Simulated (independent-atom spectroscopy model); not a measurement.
## PIr₂: microprobe k-ratios

Material: PIr₂, density 16.271 g/cm³ (from a cell in the Crystallography Open Database). Simulated microprobe data: single-scattering Monte Carlo (8000 tracks, Dirac elastic cross sections, Joy-Luo stopping), k-ratios against notional pure-element standards, absorption on the way out, no fluorescence or Coster-Kronig feeding. H to Be give no line.

Beam 10 keV at normal incidence, take-off angle 40°.

```
 line  mass share (%)  k-ratio  k / mass fraction  escaping fraction  mean depth (nm)
 P Kα             7.5   0.0952               1.28               0.87               58
Ir Mα            92.5    0.893               0.96               0.87               58
```

Run: 0.35 s of CPU time on 1 thread of Intel(R) Xeon(R) Processor @ 2.60GHz (shared host), peak memory 0.87 GiB. The time includes the standards where they had not yet been cached.
